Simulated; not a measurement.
According to PBEsol (plane waves, PAW), CaZn$_{2}$As$_{2}$ in the trigonal phase (P-3m1; Ca on 1a, Zn on 2d, As on 2d) relaxes to a = 4.120 Å, c = 6.906 Å. Ca has 6 nearest neighbours from 2.97 Å (octahedral); Zn has 4 nearest neighbours from 2.50 Å (tetrahedral). Its formation energy from the elements is -0.65 eV/atom, with no fitted shifts.

The Kohn–Sham gap is 0.45 eV (smallest direct gap 0.45 eV). The valence maximum lies at Γ and the conduction minimum on the Γ–A line, 4 % of the way from Γ (2 equivalent valleys). The screened hybrid HSE06 puts the gap at 1.30 eV. Gap from PBEsol with spin–orbit coupling: 0.35 eV. Electrons at the band edge weigh 0.13, 0.13, 13 mₑ (principal values).

The bulk modulus is 64.1 GPa. Perturbation theory gives ε∞ = 13.5 (xx = yy), 12.6 (zz). Born charges are Ca +2.71, Zn +1.85, As -3.21 e. Bader charges are Ca +1.36, Zn +0.46, As -1.14 e.

The first step of the workflow began from a Materials Project structure, measured or hypothetical; the Crystallography Open Database files this formula in space group No. 164, but the cells were not matched. Whether it is the stable phase at ambient conditions was not checked. The cell was relaxed with PBEsol under the symmetry of its start; whether a distortion lowers the energy is not shown. The references are the lowest solids computed at this level, not always the standard phases. Spin–orbit coupling is left out wherever it is not named.

Potentials: the later of the program's two PAW sets.
